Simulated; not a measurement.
A starting guess for NbSiO:

```
CELL_PARAMETERS angstrom
      3.15100     0.00000     0.00000
      0.00000     3.15100     0.00000
      0.00000     0.00000     7.19650
ATOMIC_POSITIONS crystal
  Nb 0.00000 0.50000 0.73083
  Nb 0.50000 0.00000 0.26917
  Si 0.00000 0.00000 0.00000
  Si 0.50000 0.50000 0.00000
  O  0.50000 0.00000 0.62254
  O  0.00000 0.50000 0.37746
```

Spin-polarised; directions of the starting spins, atom by atom: ↑ ↑ 0 0 0 0.

Question: What pressure and largest force component does r²SCAN (plane waves, PAW) find here?

Answer: 13.2 GPa and 4.37 eV/Å.

Question: Cell and atoms are relaxed under the start's symmetry. What changes?

Answer: The volume grows by 3.0 % and the energy changes by -192 meV/atom; space group P4/nmm. Structure at the end of this first relaxation, on a coarse k-mesh:
```
CELL_PARAMETERS angstrom
      3.26633     0.00000     0.00000
      0.00000     3.26633     0.00000
      0.00000     0.00000     6.89722
ATOMIC_POSITIONS crystal
  Nb 0.00000 0.50000 0.70110
  Nb 0.50000 0.00000 0.29890
  Si 0.00000 0.00000 0.00000
  Si 0.50000 0.50000 0.00000
  O  0.50000 0.00000 0.60916
  O  0.00000 0.50000 0.39084
```

The start of the workflow was typed in or built on a structure type; neither database checked (COD, Materials Project) lists it. Whether it is the stable phase at ambient conditions was not checked. The r²SCAN relaxation kept the symmetry of its start; its stability against distortions is not shown here. The workflow began spin-polarised and lost its moments.

Potentials: the later of the program's two PAW sets.
